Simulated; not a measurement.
The relaxed structure here is a generated cell of Y2Si: the first start was made by placing the elements on the sites of a structure type, and the end was not matched to a known phase here, so it may be hypothetical.

The end point of a relaxation of Y₂Si. Computed with r2SCAN (plane waves to 500 eV, PAW, scalar-relativistic).

```
CELL_PARAMETERS angstrom
      6.68307     0.00000     0.00000
      0.00000     6.68307     0.00000
      0.00000     0.00000     4.20789
ATOMIC_POSITIONS crystal
  Si 0.00000 0.00000 0.00000
  Si 0.50000 0.50000 0.50000
  Y  0.29825 0.29825 0.00000
  Y  0.79825 0.20175 0.50000
  Y  0.20175 0.79825 0.50000
  Y  0.70175 0.70175 0.00000
```

Question: Find the space group and the Wyckoff positions (tolerance 0.01 Å).

Answer: Space group P4₂/mnm (No. 136); a = 6.6831 Å, b = 6.6831 Å, c = 4.2079 Å, α = 90.00°, β = 90.00°, γ = 90.00°

```csv
atom,site,symmetry,x,y,z
Si,2a,m.mm,0.0000,0.0000,0.0000
Y,4f,m.2m,0.2983,0.2983,0.0000
```

This is the AFLOW prototype A2B_tP6_136_f_a (C4, as in TiO2).

Question: Give the shortest distances between elements (the closest pairs, up to four, under 3.6 Å).

Answer: Si–Y 2.82 Å.

- Volume per atom: 31.32 Å³
- Band gap: no gap (metallic)
- Density of states at the Fermi level: about 1.7 states/eV/atom (0.05 eV Fermi–Dirac broadening, 7×7×11 k-mesh)

No spin polarisation in the result.

The run could not lower the symmetry of its start; a shaken copy of this end point relaxes with r2SCAN to Cmcm (No. 63), 0.24 eV/atom lower.
